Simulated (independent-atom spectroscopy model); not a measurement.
## X-ray reflectivity of Nb₂O₅ / Al₂O₃

Simulated: specular X-ray reflectivity by Parratt recursion with Névot-Croce roughness and Henke factors; no beam divergence or background; θ is the grazing angle of incidence, not 2θ. Photon energy 8047.8 eV; layers from the top.

```
layer  density (g/cm³)  thickness (nm)  roughness of its top (nm)
Nb₂O₅                4            2.18                       0.59
Al₂O₃             3.95       substrate                       0.73
```

```tsv
θ (°)	log₁₀ R
0.1	-0.01
0.15	-0.01
0.2	-0.02
0.25	-0.03
0.3	-0.56
0.35	-1.19
0.4	-1.58
0.45	-1.89
0.5	-2.14
0.55	-2.37
0.6	-2.57
0.65	-2.75
0.7	-2.92
0.75	-3.08
0.8	-3.23
0.85	-3.37
0.9	-3.50
0.95	-3.62
1	-3.74
1.05	-3.86
1.1	-3.97
1.15	-4.07
1.2	-4.18
1.25	-4.28
1.3	-4.38
1.35	-4.48
1.4	-4.58
1.45	-4.68
1.5	-4.78
1.55	-4.88
1.6	-4.98
1.65	-5.08
1.7	-5.18
1.75	-5.28
1.8	-5.38
1.85	-5.49
1.9	-5.59
1.95	-5.70
2	-5.81
2.05	-5.91
2.1	-6.02
2.15	-6.13
2.2	-6.24
2.25	-6.36
2.3	-6.47
2.35	-6.58
2.4	-6.69
2.45	-6.81
2.5	-6.92
2.55	-7.03
```

The reflectivity stays below one half from 0.3° on. Away from its ends the grid shows no minima deeper than 0.02 in log₁₀ R, and log₁₀ R is -7.0 at 2.55°.
